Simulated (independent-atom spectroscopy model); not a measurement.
KSO₂F: photoelectron survey

Material: KSO₂F, density 2.32 g/cm³ (from a cell in the Crystallography Open Database). Simulated without chemical shifts from Dirac-Slater cross sections, dipole angular factors and TPP-2M paths; analyser transmission is flat. The TPP-2M gap parameter is set to 0, which shortens the paths if the solid is an insulator. At this photon energy non-dipole terms are ignored and TPP-2M is extrapolated. Listed are full shells bound by more than 14 eV, with kinetic energy above 150 eV and area above 1 % of the strongest (a doublet is listed only if both partners pass the cuts on binding and kinetic energy, and then whole if its stronger partner passes 1 %); Auger lines and the 2s levels of N, O and F are left out, and shallow levels are bands in real solids.

Conditions: photon energy 5414.7 eV, 45° between source and analyser.

Peaks as binding energy (eV) (assignment, relative intensity): 34.8 (K 3s, 1.9), 162.5 (S 2p3/2, 2.3), 163.6 (S 2p1/2, 1.2), 230.9 (S 2s, 8.4), 294.6 (K 2p3/2, 6.1), 297.3 (K 2p1/2, 3.2), 378.6 (K 2s, 15.2), 532.0 (O 1s, 17.0), 685.4 (F 1s, 13.4), 2472.0 (S 1s, 82.3), 3608.4 (K 1s, 100.0).

Q: How do the shares of the listed intensity compare with the atomic fractions?

A: K: 50.4 % of the intensity, 20.0 % of the atoms; S: 37.5 % of the intensity, 20.0 % of the atoms; O: 6.8 % of the intensity, 40.0 % of the atoms; F: 5.3 % of the intensity, 20.0 % of the atoms. Subshell cross sections and mean free paths differ from peak to peak.
